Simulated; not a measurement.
The guess for BeCdTe4 was made by a generator: species swapped into a database cell of NdInCu4 (F-43m, No. 216), with Be on the Nd sites, Cd on the In sites and Te on the Cu sites. The dimensions are guesses.

```cif
data_structure
_symmetry_space_group_name_H-M 'F-43m'
_symmetry_Int_Tables_number 216
_cell_length_a 8.5433
_cell_length_b 8.5433
_cell_length_c 8.5433
_cell_angle_alpha 90.000
_cell_angle_beta 90.000
_cell_angle_gamma 90.000
_cell_volume 623.56
loop_
_atom_site_label
_atom_site_type_symbol
_atom_site_symmetry_multiplicity
_atom_site_Wyckoff_symbol
_atom_site_fract_x
_atom_site_fract_y
_atom_site_fract_z
_atom_site_occupancy
Be1 Be 4 d 0.25000 0.25000 0.75000 1
Cd1 Cd 4 a 0.00000 0.00000 0.00000 1
Te1 Te 16 e 0.62602 0.12602 0.87398 1
```

These are results of DFT PBE, scalar-relativistic, plane waves, PAW, not measurements. Cutoff 420 eV, Gaussian smearing, Γ-centred meshes. Cell and atoms relax first on a coarse mesh and then on a finer one. In between, the cell is made exact in the group found at 0.06 Å. In metals the finer mesh still leaves noise of several meV/atom or more. The steps can't lower the symmetry of their start. No spin polarisation.

A guess keeps its type if space group and coordination stay and the shape of the cell changes little (axis ratios within about 15 %, angles within 6°); the volume may change.

Q: Will the relaxed cell still be of the starting type?

A: It keeps its type. The symmetry stays F-43m (No. 216). The volume per atom grows by 17.7 %, from 26.0 to 30.6 Å³. The shortest distance goes from 3.00 Å (Te–Te) to 3.19 Å (Te–Te). Counting neighbours within 15 % of an atom's shortest distance, the start has Be 16, Cd 16, Te 6 and the end Be 16, Cd 16, Te 6.

Energies over the elements count from the elements' standard structures at the same level, with no fitted energy shifts.

Q: At what energy does it end?

A: +0.75 eV/atom. It can't be a ground state, since the elements alone are lower.

The last run used an 8×8×8 mesh for its 6-atom cell and Gaussian smearing of 0.10 eV. Spin–orbit coupling, which can matter for Te, is left out. The reference form of Te is held partly by dispersion forces, which this level lacks. Symmetry constrained the relaxation, so the result can be a saddle point. Another cell of BeCdTe4 relaxed alike, in P-6m2, lies 0.66 eV/atom lower, so this cell isn't the stable form at this level.

Wall-clock times with 6 atoms in the input, where recorded: PBE single point, 13 s; PBE cell relaxation (3 runs), 55 s to 9.4 min each. They ran on one thread of Intel Xeon at 2.5 GHz (Skylake/Cascade Lake). Launch command: `dft run input.yaml --threads 1 --pin off --max-ram 2560MiB --backend cpu --events-out ev --progress --plain --runs-dir out`. The times give a sense of scale, and aren't a controlled comparison. The hosts were shared with other jobs. The program was a development build.
